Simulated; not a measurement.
# NbAs in Pm-3m

Space group Pm-3m (No. 221); a = 3.180 Å, b = 3.180 Å, c = 3.180 Å, α = 90.00°, β = 90.00°, γ = 90.00°

```json
[
 {"atom": "Nb", "site": "1a", "symmetry": "m-3m", "x": "0.0000", "y": "0.0000", "z": "0.0000"},
 {"atom": "As", "site": "1b", "symmetry": "m-3m", "x": "0.5000", "y": "0.5000", "z": "0.5000"}
]
```

Do the factor-group analysis of the Γ-point phonons.

Point group m-3m, 2 atoms in the primitive cell, 6 modes. Γ = 2T1u. Acoustic: T1u. IR active: T1u. Raman active: none. Silent: none. (Labels as in phonopy's character tables, standard setting.)

Cell and atoms are relaxed ones (PBEsol, not spin-polarised, no dispersion term). These elements were put into this structure type; it need not be a real phase. Worked out with spglib and pymatgen to 0.01 Å.
